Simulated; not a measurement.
DFT+U series on CrAuS2 (R3m)

The source of the geometry is a structure as deposited in COD; atoms and cell stay fixed.

Common settings: PBE, 10×10×10 k mesh, Fermi–Dirac smearing of 0.1 eV. PAW means the program on its default frozen-core files; LAPW is all-electron LAPW. Site moments are integrated in spheres about the atoms, whose radii differ between the methods.

The first input and its command:

```yaml
crystal:
  lattice:
    - [1.74115, 1.0052534212, 7.1543333333]
    - [-1.74115, 1.0052534212, 7.1543333333]
    - [0.0, -2.0105068424, 7.1543333333]
  atoms:
    - { symbol: Cr, position: [0.3332666667, 0.3332666667, 0.3332666667], spin: 3.0 }
    - { symbol: S, position: [0.9403, 0.9403, 0.9403] }
    - { symbol: S, position: [0.7253, 0.7253, 0.7253] }
    - { symbol: Au, position: [0.8327, 0.8327, 0.8327] }
magnetization:
  spin_polarized: true
kpoints:
  mp_grid: { grid: [10, 10, 10] }
scf:
  occupations: { method: fermi_dirac, width: 0.1 }
hamiltonian:
  xc: pbe
  pseudopotentials: { kind: paw }
output:
  forces: true
  stress: true
  eigenvalues: true
  hubbard: { sites: [{ species: Cr, l: d }, { species: Au, l: d }] }
  populations: true
```

Command: `dft run input.yaml --threads 2 --pin off --max-ram 6144MiB --backend cpu --events-out ev --progress --plain --runs-dir out`

The input for «U = 6 eV on Cr d» by LAPW differs from it in these lines, output keys apart:

```diff
-  pseudopotentials: { kind: paw }
+  pseudopotentials: { kind: all_electron, lapw: { basis_error: 0.001 } }
+  hubbard: { sites: [{ species: Cr, l: d, u_eff: 6 }] }
```

U is Dudarev's effective value on Löwdin-orthogonalised free-atom orbitals with fully localised double counting, unless a row says otherwise (a row with U and J takes Liechtenstein's form); the search for lower states is left at its default. Gaps are Kohn–Sham gaps on the k mesh over both spins.

Without U, PAW counts the shell on its file's own orbitals, so that entry can be offset from the others.

```csv
run,largest site moment PAW (μB),largest site moment LAPW (μB),gap PAW (eV),gap LAPW (eV),Cr d electrons PAW,electrons LAPW,P PAW (GPa),P LAPW (GPa)
no U,2.60,2.84,0.35,0.36,4.83,4.82,2.2,2.2
U = 3 eV on Cr d,?,–,?,–,4.73,–,4.6,–
U = 6 eV on Cr d,3.05,3.33,0.26,0.28,4.67,4.67,7.1,7.1
U = 8 eV on Cr d,3.23,3.53,metal,metal,4.66,4.66,9.2,9.1
```

Question: Fill in "gap PAW (eV)" for the row "U = 3 eV on Cr d".

Answer: 0.63.

Question: What belongs in the row "U = 3 eV on Cr d", column "largest site moment PAW (μB)"?

Answer: 2.81.

Question: Give the eigenvalues of the occupation matrix of Cr1 d for «U = 6 eV on Cr d» by PAW.

Answer: Majority spin: 0.56, 0.56, 0.99, 0.99, 0.99. Minority spin: 0.03, 0.05, 0.05, 0.23, 0.23.

Spin–orbit coupling is left out although heavy atoms are present. The magnetic state is the one that this cell and start allow. It needn't be the compound's measured order, which may need a larger cell or be absent.

Time and hardware: 7 timed runs behind this (inputs of 4 atoms) needed 29 s to 39 min of wall time each (median 4.3 min), on 2 threads of Arm Neoverse V2. The hosts were shared, so the times are rough. The program was a development build.
